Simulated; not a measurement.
Values for one crystal, relaxed and computed with r²SCAN in a plane-wave PAW code; other levels are named.

| Quantity | Result |
|---|---|
| Volume per atom | 23.84 Å³ |
| Band gap | 0.73 eV (smallest direct gap 0.74 eV) |
| Valence-band maximum | at Γ |
| Conduction-band minimum | off the standard path, at k = (-0.042, -0.005, 0.083) in fractions of the reciprocal vectors |
| Formation energy from the elements (no fitted shifts) | -0.21 eV/atom |

Problem. Which compound is it?
A. CdTe, zinc blende
B. CdIn2Te4, I-4 (Cd on 2a, In on 2b, In on 2d, Te on 8g)
C. Co2Sn3Te3, R-3 (Pearson symbol hR32)
D. BeTe, zinc blende

Solution. C, Co2Sn3Te3, R-3 (Pearson symbol hR32)

The first step of the workflow began from a Materials Project structure, measured or hypothetical; the Crystallography Open Database copy checked does not list it. Its standing as an ambient phase is unchecked. The cell was relaxed with r²SCAN under the symmetry of its start; whether a distortion lowers the energy is not shown. The run is not spin-polarised. The references are the lowest solids computed at this level, not always the standard phases. Spin–orbit coupling is left out wherever it is not named.

Potentials: the later of the program's two PAW sets.
